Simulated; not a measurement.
A run. Input:

Input:
```yaml
crystal:
  lattice:
    - [4.1542816932, 2.3984756538, 7.4289642479]
    - [-4.1542816932, 2.3984756538, 7.4289642479]
    - [0.0, -4.7969513077, 7.4289642479]
  atoms:
    - { symbol: Al, position: [0.6486109461, 0.6486109461, 0.6486109461] }
    - { symbol: Al, position: [0.3513890539, 0.3513890539, 0.3513890539] }
    - { symbol: Al, position: [0.8577990145, 0.8577990145, 0.8577990145] }
    - { symbol: Al, position: [0.1422009855, 0.1422009855, 0.1422009855] }
    - { symbol: Se, position: [0.5382522062, 0.248646386, 0.9664598919] }
    - { symbol: Se, position: [0.4617477938, 0.751353614, 0.0335401081] }
    - { symbol: Se, position: [0.248646386, 0.9664598919, 0.5382522062] }
    - { symbol: Se, position: [0.751353614, 0.0335401081, 0.4617477938] }
    - { symbol: Se, position: [0.9664598919, 0.5382522062, 0.248646386] }
    - { symbol: Se, position: [0.0335401081, 0.4617477938, 0.751353614] }
    - { symbol: O, position: [0.5105786304, 0.4748235728, 0.815059615] }
    - { symbol: O, position: [0.4894213696, 0.5251764272, 0.184940385] }
    - { symbol: O, position: [0.4748235728, 0.815059615, 0.5105786304] }
    - { symbol: O, position: [0.5251764272, 0.184940385, 0.4894213696] }
    - { symbol: O, position: [0.815059615, 0.5105786304, 0.4748235728] }
    - { symbol: O, position: [0.184940385, 0.4894213696, 0.5251764272] }
    - { symbol: O, position: [0.7544076923, 0.1028577729, 0.8770842109] }
    - { symbol: O, position: [0.2455923077, 0.8971422271, 0.1229157891] }
    - { symbol: O, position: [0.1028577729, 0.8770842109, 0.7544076923] }
    - { symbol: O, position: [0.8971422271, 0.1229157891, 0.2455923077] }
    - { symbol: O, position: [0.8770842109, 0.7544076923, 0.1028577729] }
    - { symbol: O, position: [0.1229157891, 0.2455923077, 0.8971422271] }
    - { symbol: O, position: [0.3708751221, 0.202171646, 0.9886676652] }
    - { symbol: O, position: [0.6291248779, 0.797828354, 0.0113323348] }
    - { symbol: O, position: [0.202171646, 0.9886676652, 0.3708751221] }
    - { symbol: O, position: [0.797828354, 0.0113323348, 0.6291248779] }
    - { symbol: O, position: [0.9886676652, 0.3708751221, 0.202171646] }
    - { symbol: O, position: [0.0113323348, 0.6291248779, 0.797828354] }
    - { symbol: O, position: [0.210229464, 0.1803617945, 0.518687953] }
    - { symbol: O, position: [0.789770536, 0.8196382055, 0.4813120469] }
    - { symbol: O, position: [0.1803617945, 0.518687953, 0.210229464] }
    - { symbol: O, position: [0.8196382055, 0.4813120469, 0.789770536] }
    - { symbol: O, position: [0.5186879531, 0.210229464, 0.1803617945] }
    - { symbol: O, position: [0.481312047, 0.789770536, 0.8196382055] }
kpoints:
  mp_grid: { grid: [4, 4, 4] }
  band_path:
    path:
      - [[0.0, 0.0, 0.0], [0.5, 0.5, 0.5], [0.7638432499, 0.2361567501, 0.5]]  # Γ-T-H_2
      - [[0.5, -0.2361567501, 0.2361567501], [0.5, 0.0, 0.0], [0.0, 0.0, 0.0], [0.3680783751, -0.3680783751, 0.0]]  # H_0-L-Γ-S_0
      - [[0.6319216249, 0.0, 0.3680783751], [0.5, 0.0, 0.5], [0.0, 0.0, 0.0]]  # S_2-F-Γ
      - [VBM, CBM]
    npoints: 9
hamiltonian:
  xc: r2scan
  pseudopotentials: { kind: paw }
scf:
  n_extra_bands: 40
  convergence: { dr2_threshold: 0.0000000001 }
  occupations: { method: fixed }
checkpoint: { write: static.run }
output:
  forces: true
  stress: true
  eigenvalues: true
  cutoff_correction: 700 eV
  dos:
    e_range: [-15.0, 12.0]
    de: 0.05
    nscf_kmesh: { grid: [6, 6, 6] }
    projected: { site_lists: { cell: [Al, O, Se] } }
```

Output (shortened):

```
Pseudopotential: Al, paw, valence charge 3
Pseudopotential: Se, paw, valence charge 16
Pseudopotential: O, paw, valence charge 6
Functional definition: r2SCAN
Crystal: 34 atoms, lattice volume = 444.131 Å³
Basis set: ecut = 500 eV, 11295 PW (Γ), exchange–correlation on 288×288×288 points (64 copies of the dense FFT grid, shifted against one another)
Bands: 166, of which v1, the nominal top of the filled ones, is band 126 counted from 1 (125 counted from 0)
Symmetry: 6 space group operations
Space group: R-3 (ITA 148), of the structure as read, at distance tolerance 7.6e-5 Å
k-points: 14 of 64
SCF iter   1: F=—  HF=-48661.781246 eV  |F-HF|=—  |Δ(HF+E_count)|=         —  Δρ=7.48e-3  dr2=2.07e-1  dr2_τ=2.40e0  ethr=1.77e-3  ⟨swp⟩=4.0  Hψ=8731  notcnv=0  defer=509
preconditioner: auto → Resta (q_TF=auto, 2.482 Å⁻¹)
SCF iter   2: F=—  HF=-48662.324338 eV  |F-HF|=—  |Δ(HF+E_count)|=   5.43e-1  Δρ=4.44e-3  dr2=4.35e-2  dr2_τ=5.03e-3  ethr=8.20e-5  ⟨swp⟩=3.0  Hψ=4079  notcnv=0  defer=531
SCF iter   3: F=—  HF=-48662.323275 eV  |F-HF|=—  |Δ(HF+E_count)|=   1.06e-3  Δρ=1.13e-3  dr2=5.14e-3  dr2_τ=8.40e-4  ethr=1.73e-5  ⟨swp⟩=2.0  Hψ=2884  notcnv=0  defer=532
SCF iter   4: F=—  HF=-48662.323529 eV  |F-HF|=—  |Δ(HF+E_count)|=   2.54e-4  Δρ=3.66e-4  dr2=4.16e-4  dr2_τ=7.84e-5  ethr=2.04e-6  ⟨swp⟩=2.0  Hψ=3136  notcnv=0  defer=532
SCF iter   5: F=—  HF=-48662.323528 eV  |F-HF|=—  |Δ(HF+E_count)|=   1.81e-6  Δρ=1.15e-4  dr2=4.00e-5  dr2_τ=6.16e-6  ethr=1.65e-7  ⟨swp⟩=2.1  Hψ=2910  notcnv=0  defer=532
SCF iter   6: F=—  HF=-48662.323547 eV  |F-HF|=—  |Δ(HF+E_count)|=   1.90e-5  Δρ=3.70e-5  dr2=6.95e-6  dr2_τ=6.67e-7  ethr=1.59e-8  ⟨swp⟩=2.6  Hψ=3305  notcnv=0  defer=476
SCF iter   7: F=—  HF=-48662.322904 eV  |F-HF|=—  |Δ(HF+E_count)|=   6.43e-4  Δρ=9.93e-6  dr2=7.10e-7  dr2_τ=2.93e-8  ethr=2.76e-9  ⟨swp⟩=2.0  Hψ=3612  notcnv=0  defer=476
SCF iter   8: F=—  HF=-48662.322905 eV  |F-HF|=—  |Δ(HF+E_count)|=   1.25e-6  Δρ=4.85e-6  dr2=1.42e-7  dr2_τ=1.10e-8  ethr=2.82e-10  ⟨swp⟩=2.0  Hψ=2844  notcnv=0  defer=476
SCF iter  12: F=-48662.322905 eV  HF=-48662.322905 eV  |F-HF|=2.91e-11  |Δ(HF+E_count)|=  4.22e-10  Δρ=6.31e-8  dr2=2.76e-11  dr2_τ=1.62e-12  ethr=1.00e-12  ⟨swp⟩=13.4  Hψ=13013  notcnv=0
SCF 1 converged in 12 iterations: F = -48662.322905 eV  dr2 = 2.76e-11
NSCF: frozen V_eff on 40 k-points
NSCF: frozen V_eff on 40 k-points
NSCF: frozen V_eff on 40 k-points
NSCF: frozen V_eff on 40 k-points
NSCF: frozen V_eff on 40 k-points
NSCF: frozen V_eff on 40 k-points
NSCF: frozen V_eff on 4 k-points
NSCF: frozen V_eff on 4 k-points
NSCF: frozen V_eff on 17 k-points
NSCF: frozen V_eff on 17 k-points
NSCF: frozen V_eff on 6 k-points
NSCF: frozen V_eff on 76 k-points
NSCF: frozen V_eff on 40 k-points
SCF converged after 12 iterations
Free energy (F): -48662.322905 eV
Harris-Foulkes:  -48662.322905 eV  (|F-HF|=2.91e-11)
Internal energy: -48662.322905 eV  (E = F + TS)
E sigma→0 (E₀):  -48662.322905 eV
Estimated correction to a cutoff of 700 eV: -0.109354 eV
Fermi energy:    2.905562 eV
--- Per-component energies (eV) ---
  E_band       = -3729.021706
  E_kinetic    = 5057.700891
  E_local      = -30565.736043  (includes V_loc(G=0)·N_el)
  E_nonlocal   = -2314.531656
  E_hartree    = 13475.170143
  E_xc         = -2481.422294
  E_vxc        = -3290.375135  (∫ρ·V_xc dr)
  E_paw        = -17353.071411  (= ΣΔE_a)
  E_vpaw       = 223.768738  (= ΣTr[D̂ρ^β])
  E_aug_tail   = 0.024063  (compensation charges beyond the density's cutoff)
  E_vtau       = 209.787164  (kinetic-family band-sum trace: ∫τ·v_τ [+ j·A + Jᵃ·Aᵃ] dr)
  E_ewald      = -14468.860963
  E_core_change = -11.595636  (= ΣΔE_core)
  E_smearing   =  0.000000  (= −TS)
  E_closure    = 0.000000  (closes the sum)
  Σ components = -48662.322905   (vs F -48662.322905, Δ=0.00e0)
  [band-id]    e_kinetic+e_local+e_nonlocal+2·e_hartree+e_vxc+e_vpaw+e_augmentation_tail+e_vtau = -3729.021691   (vs E_band -3729.021706, Δ=1.52e-5)
--- Forces (eV/Å), atoms counted from 1 ---
  atom   1  Al     0.00000000     0.00000000    -0.00140788
  atom   2  Al     0.00000000     0.00000000     0.00140788
  atom   3  Al     0.00000000     0.00000000     0.00211382
  atom   4  Al     0.00000000     0.00000000    -0.00211382
  atom   5  Se    -0.00005868     0.00104115     0.00026618
  atom   6  Se     0.00005868    -0.00104115    -0.00026618
  atom   7  Se     0.00093100    -0.00046975     0.00026618
  atom   8  Se    -0.00093100     0.00046975    -0.00026618
  atom   9  Se    -0.00087232    -0.00057139     0.00026618
  atom  10  Se     0.00087232     0.00057139    -0.00026618
  atom  11  O      0.00053242    -0.00068562    -0.00090489
  atom  12  O     -0.00053242     0.00068562     0.00090489
  atom  13  O     -0.00085997    -0.00011828    -0.00090489
  atom  14  O      0.00085997     0.00011828     0.00090489
  atom  15  O      0.00032756     0.00080390    -0.00090489
  atom  16  O     -0.00032756    -0.00080390     0.00090489
  atom  17  O     -0.00049897    -0.00091848     0.00006383
  atom  18  O      0.00049897     0.00091848    -0.00006383
  atom  19  O     -0.00054594     0.00089136     0.00006383
  atom  20  O      0.00054594    -0.00089136    -0.00006383
  atom  21  O      0.00104491     0.00002711     0.00006383
  atom  22  O     -0.00104491    -0.00002711    -0.00006383
  atom  23  O     -0.00140572     0.00136053     0.00004065
  atom  24  O      0.00140572    -0.00136053    -0.00004065
  atom  25  O      0.00188112     0.00053712     0.00004065
  atom  26  O     -0.00188112    -0.00053712    -0.00004065
  atom  27  O     -0.00047540    -0.00189765     0.00004065
  atom  28  O      0.00047540     0.00189765    -0.00004065
  atom  29  O     -0.00025337    -0.00086582    -0.00048410
  atom  30  O      0.00025337     0.00086582     0.00048410
  atom  31  O     -0.00062314     0.00065233    -0.00048410
  atom  32  O      0.00062314    -0.00065233     0.00048410
  atom  33  O      0.00087651     0.00021349    -0.00048410
  atom  34  O     -0.00087651    -0.00021349     0.00048410
  max |Σ_I F_I| component: 6.51e-19 eV/Å
--- Stress (GPa, compression-positive) ---
        0.000605       0.000001       0.000000
       -0.000001       0.000605       0.000000
        0.000000       0.000000      -0.001364
  P = ⅓ Tr σ = -0.0001 GPa (-0.001 kbar)
--- Band table (eV; the first three rows and the last of 14) ---
  k-point 0: bands = ["-47.7273", "-47.7273", "-47.7273", "-47.7273", "-47.7273", "-47.7273", "-47.7203", "-47.7203", "-47.7202", "-47.7202", "-47.7202", "-47.7202", "-47.7002", "-47.7001", "-47.7001", "-47.7001", "-47.7001", "-47.7001", "-47.6517", …
  k-point 1: bands = ["-47.7273", "-47.7273", "-47.7273", "-47.7273", "-47.7273", "-47.7273", "-47.7203", "-47.7203", "-47.7203", "-47.7202", "-47.7202", "-47.7202", "-47.7002", "-47.7001", "-47.7001", "-47.7001", "-47.7001", "-47.7001", "-47.6517", …
  k-point 2: bands = ["-47.7273", "-47.7273", "-47.7273", "-47.7273", "-47.7273", "-47.7273", "-47.7203", "-47.7203", "-47.7203", "-47.7203", "-47.7202", "-47.7202", "-47.7001", "-47.7001", "-47.7001", "-47.7001", "-47.7001", "-47.7001", "-47.6517", …
  k-point 13: bands = ["-47.7273", "-47.7273", "-47.7273", "-47.7273", "-47.7273", "-47.7273", "-47.7203", "-47.7203", "-47.7203", "-47.7203", "-47.7202", "-47.7202", "-47.7002", "-47.7001", "-47.7001", "-47.7001", "-47.7001", "-47.7001", "-47.6517", …
```

Cost: around 29 core-minutes (rough) on shared cores.

The workflow started from a Materials Project entry (that database holds measured and hypothetical structures alike); the Crystallography Open Database copy checked does not list it. Whether it is the stable phase at ambient conditions was not checked. The cell was relaxed with r²SCAN under the symmetry of its start; its stability against distortions is not shown here. Scalar-relativistic: spin–orbit coupling is off unless named, which matters more the heavier the elements.

Potentials: the later of the program's two PAW sets.

The program is a plane-wave DFT code.
